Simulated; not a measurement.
## rocksalt-structured SmO

The computed numbers are results of r²SCAN, scalar-relativistic (collinear spin) in a plane-wave PAW code at 500 eV, 12×12×12 k-mesh, Gaussian smearing of 0.05 eV. The datasets are the program's generated set soft_2.

```
Sm O
1.0
     0.00000    2.51504    2.51504
     2.51504    0.00000    2.51504
     2.51504    2.51504    0.00000
Sm O
1 1
Direct
  0.50000 0.50000 0.50000
  0.00000 0.00000 0.00000
```

The start was a prototype's sites filled with these elements; the Crystallography Open Database holds the compound in this structure.

Magnetic state: ferromagnetic, site spin moments Sm 5.52; O -0.07 μB.

The pressure at this geometry is 0.0 GPa.

Question: Which orbitals carry the states at the Fermi level, and how many states are there?

Answer: Within 0.1 eV of it: Sm 4f 87 %, Sm 5d 10 % (shares among the projected shells). The density of states at the Fermi level is about 2.3 states/eV per cell, averaged over 0.3 eV.

Density of states (tetrahedra, averaged over 0.3 eV; states/eV per cell of 2 atoms; energy in eV from the Fermi level; projections on Löwdin-orthogonalised atomic orbitals, summed over sites):

| E | total | Sm 4f up | Sm 4f down | O 2p | Sm 5d up | Sm 5d down |
| --- | --- | --- | --- | --- | --- | --- |
| -5.80 | 2.5 | 0.0 | 0.0 | 1.9 | 0.2 | 0.2 |
| -5.50 | 3.7 | 0.0 | 0.0 | 2.9 | 0.3 | 0.3 |
| -5.20 | 3.3 | 0.1 | 0.0 | 2.6 | 0.2 | 0.2 |
| -4.90 | 4.2 | 0.1 | 0.0 | 3.4 | 0.3 | 0.2 |
| -4.60 | 3.7 | 0.1 | 0.1 | 3.1 | 0.1 | 0.2 |
| -4.30 | 0.3 | 0.0 | 0.0 | 0.3 | 0.0 | 0.0 |
| -4.00 | 0.0 | 0.0 | 0.0 | 0.0 | 0.0 | 0.0 |
| -3.70 | 0.0 | 0.0 | 0.0 | 0.0 | 0.0 | 0.0 |
| -3.40 | 0.0 | 0.0 | 0.0 | 0.0 | 0.0 | 0.0 |
| -3.10 | 0.0 | 0.0 | 0.0 | 0.0 | 0.0 | 0.0 |
| -2.80 | 0.0 | 0.0 | 0.0 | 0.0 | 0.0 | 0.0 |
| -2.50 | 0.0 | 0.0 | 0.0 | 0.0 | 0.0 | 0.0 |
| -2.20 | 0.0 | 0.0 | 0.0 | 0.0 | 0.0 | 0.0 |
| -1.90 | 0.0 | 0.0 | 0.0 | 0.0 | 0.0 | 0.0 |
| -1.60 | 5.0 | 4.8 | 0.0 | 0.0 | 0.3 | 0.0 |
| -1.30 | 5.0 | 4.9 | 0.0 | 0.1 | 0.1 | 0.0 |
| -1.00 | 0.4 | 0.3 | 0.0 | 0.0 | 0.1 | 0.0 |
| -0.70 | 3.0 | 2.6 | 0.0 | 0.0 | 0.3 | 0.0 |
| -0.40 | 4.2 | 3.9 | 0.0 | 0.1 | 0.1 | 0.1 |
| -0.10 | 2.5 | 2.2 | 0.0 | 0.1 | 0.1 | 0.1 |
| 0.20 | 1.9 | 1.6 | 0.0 | 0.1 | 0.1 | 0.2 |
| 0.50 | 2.2 | 1.9 | 0.0 | 0.0 | 0.1 | 0.2 |
| 0.80 | 0.8 | 0.3 | 0.0 | 0.0 | 0.2 | 0.2 |
| 1.10 | 0.8 | 0.2 | 0.0 | 0.1 | 0.3 | 0.3 |
| 1.40 | 1.0 | 0.1 | 0.1 | 0.1 | 0.4 | 0.3 |
| 1.70 | 1.4 | 0.1 | 0.1 | 0.1 | 0.5 | 0.4 |
| 2.00 | 1.2 | 0.1 | 0.1 | 0.2 | 0.5 | 0.3 |
| 2.30 | 0.9 | 0.0 | 0.1 | 0.1 | 0.3 | 0.2 |
| 2.60 | 0.9 | 0.0 | 0.1 | 0.1 | 0.3 | 0.2 |
| 2.90 | 1.3 | 0.0 | 0.1 | 0.1 | 0.5 | 0.3 |
| 3.20 | 1.8 | 0.0 | 0.3 | 0.2 | 0.7 | 0.4 |
| 3.50 | 2.4 | 0.0 | 0.9 | 0.2 | 0.6 | 0.5 |
| 3.80 | 3.9 | 0.0 | 2.4 | 0.1 | 0.5 | 0.6 |
| 4.10 | 2.7 | 0.0 | 1.6 | 0.1 | 0.5 | 0.4 |
| 4.40 | 6.2 | 0.0 | 5.2 | 0.1 | 0.5 | 0.2 |
| 4.70 | 7.0 | 0.0 | 5.3 | 0.2 | 1.0 | 0.3 |
| 5.00 | 6.4 | 0.0 | 4.5 | 0.2 | 1.0 | 0.4 |

Formal charges Sm²⁺, O²⁻ leave Sm²⁺ with an open 4f⁶ shell. Nothing in this functional splits the part-filled shell enough, so f states lie at the Fermi level.

Scalar-relativistic only: spin–orbit splittings of the heavy atoms' levels are missing. The run wasn't fully tested for a lower electronic state. The order of the orbitals lowers the symmetry, along an axis that is one of several equivalent ones. Site moments are of spin, integrated over atomic spheres. For an f⁶ shell, the formal count of Sm here, Hund's rules give L = S = 3 and J = 0, a non-magnetic ion. Spin-polarised DFT, with or without U, favours a large spin moment instead, a known failure, so moments and magnetic energies here aren't predictions. Only parallel moments were tried, so the real magnetic order may be another.

The state of the open shells isn't shown to be the lowest, and forces and pressures are less sure for it.

Time and hardware: a run of the r2SCAN single point behind this (2 atoms in its input) took 42 s of wall time on 2 threads of Intel Xeon Platinum 8259CL (Skylake/Cascade Lake), with a peak memory of 1.1 GiB. Command: `dft run input.yaml --threads 2 --pin off --max-ram 2662MiB --backend cpu --events-out ev --progress --plain --runs-dir out`. The host was shared, so the time is rough. The program was a development build.
